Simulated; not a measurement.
An input:

Input:
```yaml
crystal:
  lattice:
    - [1.6857910715, 0.9732919289, 6.1792916046]
    - [-1.6857910715, 0.9732919289, 6.1792916046]
    - [0.0, -1.9465838579, 6.1792916046]
  atoms:
    - { symbol: K, position: [0.0, 0.0, 0.0] }
    - { symbol: Lu, position: [0.5, 0.5, 0.5] }
    - { symbol: O, position: [0.2280882341, 0.2280882341, 0.2280882341] }
    - { symbol: O, position: [0.7719117659, 0.7719117659, 0.7719117659] }
kpoints:
  mp_grid: { grid: [10, 10, 10] }
hamiltonian:
  xc: r2scan
  pseudopotentials: { kind: paw }
scf:
  occupations: { method: gaussian, width: 0.01 }
relax:
  f_tol: 0.01
  max_steps: 60
  cell: { stress_tol: 0.015 }
output: { eigenvalues: true }
```

Question: How many symmetry operations and irreducible k-points will the run report?

Answer: 12 operations, 116 of 1000 k-points.

Question: With a cutoff of 500 eV, how many plane waves at Γ?

Answer: 1535.

It took very roughly 70 core-seconds on shared server cores.

Space group R-3m. The workflow started from a Materials Project entry (that database holds measured and hypothetical structures alike); the Crystallography Open Database copy checked does not list it. Its standing as an ambient phase is unchecked. The r²SCAN relaxation kept the symmetry of its start; its stability against distortions is not shown here. Spin–orbit coupling is left out wherever it is not named.

Potentials: the later of the program's two PAW sets.

The program is a plane-wave DFT code.
